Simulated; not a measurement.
Li₂O₂, in the lowest among the structures calculated here: P6₃/mmc (No. 194), hP8; a = 3.123 Å, b = 3.123 Å, c = 7.565 Å, α = 90.00°, β = 90.00°, γ = 120.00°; Li 2a (0.000, 0.000, 0.000); Li 2c (0.333, 0.667, 0.250); O 4f (0.667, 0.333, 0.149). Computed with PBEsol (plane waves to 420 eV, PAW, scalar-relativistic). Element references, the lowest calculated here: Li (Fm-3m, not the ambient form), O (C2/m, ferromagnetic, forced by one molecule a cell; α-O2 is antiferromagnetic); gases are represented by their molecular solids.

Q: Give the formation energy of this P6₃/mmc form of Li2O2 from the elements at the level PBEsol.

A: -1.45 eV/atom.

Q: Is it stable against the other phases calculated?

A: Yes: the most favourable decomposition, Li2O2 → Li2O + O (O C2/m, Li2O Fm-3m), costs 0.05 eV/atom.

Q: Over what range of chemical potentials is Li2O2 stable among the phases calculated here? Give the corners of its window as Δμ = μ − μ(element).

A: 
```
in equilibrium with  Δμ(Li) (eV)  Δμ(O) (eV)
-------------------  -----------  ----------
O                           -2.9         0.0
Li2O                        -2.7        -0.2
```

At every corner Σ nΔμ equals the formation energy, about -5.8 eV per formula unit; the corners carry the error of several atoms' energies, a few 0.01 eV.

Hull of the energies calculated here, no anion corrections, zero temperature, no zero-point energy; an uncalculated phase could lie lower. Values are rounded to 0.01 eV/atom. The compounds carry no spin polarisation.
